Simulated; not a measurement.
Values for one crystal, relaxed and computed with an electronic-structure code at the HSE06 level (PAW); other levels are named.

```yaml
volume_per_atom: 14.29 Å³
band_gap: 4.06 eV (indirect)
Pressure derivative B′: 3.7
valence_band_maximum: at Γ
conduction_band_minimum: at X (3 equivalent valleys)
Bulk modulus (Birch–Murnaghan fit): 99.0 GPa
smallest_direct_gap_on_the_standard_path: 6.87 eV
```

Q: Which compound is it?
A) TePb, zinc blende
B) BeS, zinc blende
C) KBr, rock salt
D) CdF2, fluorite

A: B, BeS, zinc blende

Space group F-43m (zinc blende). The HSE06 relaxation kept the symmetry of its start. The hybrid was solved on a coarse mesh, the path and, where they were found, the r²SCAN edge points; its band edges are the extreme levels among these.

Potentials: the later of the program's two PAW sets.
